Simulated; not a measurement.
## How far is this NaSb2 from the hull?

Level of theory: DFT PBE+D3(BJ), scalar-relativistic, plane waves, PAW. Settings: cutoff 420 eV, Γ-centred meshes spaced at most about 0.3 Å⁻¹, and about 0.25 Å⁻¹ or finer for metals (2π included), Gaussian smearing. No spin polarisation.

Energies over the elements count from the elements' standard structures at the same level, with no fitted energy shifts.

All energies are static (0 K, no zero-point motion). These runs have no spin–orbit coupling, which can matter for Sb.

The competitors are the elements and 2 reference phases of this chemical system (from databases or known types: Na3Sb, NaSb), relaxed at the same level; other known phases may be missing.

The candidate was reached from: close-packed anion layers stacked AB.

```yaml
crystal:
  lattice:
    - [4.05411, 0.00000, 0.00000]
    - [-2.02705, 3.51096, 0.00000]
    - [0.00000, 0.00000, 6.26880]
  atoms:
    - { symbol: Na, position: [0.00000, 0.00000, 0.50000] }
    - { symbol: Sb, position: [0.33333, 0.66667, 0.86175] }
    - { symbol: Sb, position: [0.66667, 0.33333, 0.13825] }
```

The lowest competing mixture at this composition:

```tsv
phase	space group	source	share of atoms	ΔE_f (eV/atom)
Sb	-	element	0.3333	0.000
NaSb	P2_1/c (No. 14)	Materials Project	0.6667	-0.334
```

Q: What are the hull's energy here, the candidate's formation energy and its margin?

A: The hull lies at -0.223 eV/atom, the weighted sum of the last column. The candidate has -0.073 eV/atom, which is 150 meV/atom above it. The candidate matches no cell in the subsets of the Crystallography Open Database and the Materials Project at hand. It is metastable at best. Whether it is a true minimum wasn't tested by phonons. It holds Sb–Sb nets (shortest 2.91 Å).
